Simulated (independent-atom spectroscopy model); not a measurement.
Simulated without chemical shifts from Dirac-Slater cross sections, dipole angular factors and TPP-2M paths; analyser transmission is flat. The TPP-2M gap parameter is set to 0, which shortens the paths if the solid is an insulator. Listed are full shells bound by more than 14 eV, with kinetic energy above 150 eV and area above 1 % of the strongest (a doublet is listed only if both partners pass the cuts on binding and kinetic energy, and then whole if its stronger partner passes 1 %); Auger lines and the 2s levels of N, O and F are left out, and shallow levels are bands in real solids. Conditions: photon energy 1486.7 eV, 54.7° between source and analyser; density 9.775 g/cm³.

Question: Which composition gives this spectrum?

```
binding energy (eV)  relative intensity
               43.2                16.6
               46.3                 8.6
               75.0                 8.1
               99.2                 4.1
               99.8                 2.1
              149.7                 7.1
              280.0               100.0
              284.2                68.8
              461.5                83.5
              483.3                41.6
              586.1                29.3
```

In this model the signal per atom, relative to the largest, is 1.00 for the peak at 280.0, 0.143 for the peak at 149.7.

A. SiRu₂
B. Si₂Ru
C. Si₃Ru₂
D. Si₃Ru₄

Answer: A. Assignments: 43.2 Ru 4p3/2, 46.3 Ru 4p1/2, 75.0 Ru 4s, 99.2 Si 2p3/2, 99.8 Si 2p1/2, 149.7 Si 2s, 280.0 Ru 3d5/2, 284.2 Ru 3d3/2, 461.5 Ru 3p3/2, 483.3 Ru 3p1/2, 586.1 Ru 3s. Intensity over signal per atom gives Ru 100.0/1.00 ≈ 100, Si 7.1/0.143 ≈ 50, in the ratio 2 : 1.
